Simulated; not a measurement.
CsCl:
```
CsCl
1.0
    0.00000     3.53847     3.53847
    3.53847     0.00000     3.53847
    3.53847     3.53847     0.00000
Cs Cl
1 1
Direct
  0.00000   0.00000   0.00000
  0.50000   0.50000   0.50000
```

Relaxed with PBE.

Problem. Give the Bader charges and basin volumes of the independent atoms, PBE in a plane-wave PAW code.

Solution. 

```json
[
 {"atom": "Cs1", "Bader charge (e)": "+0.85", "Bader volume (Å³)": "41.4"},
 {"atom": "Cl2", "Bader charge (e)": "-0.85", "Bader volume (Å³)": "41.4"}
]
```

Space group Fm-3m (rock salt). The workflow started from a Materials Project entry (that database holds measured and hypothetical structures alike); the Crystallography Open Database files this formula in space group No. 225, but the cells were not matched. It is not the phase usual at ambient conditions (space group No. 221). The cell was relaxed with PBE under the symmetry of its start; its stability against distortions is not shown here. Scalar-relativistic: spin–orbit coupling is off unless named, which matters more the heavier the elements.

Potentials: the later of the program's two PAW sets.
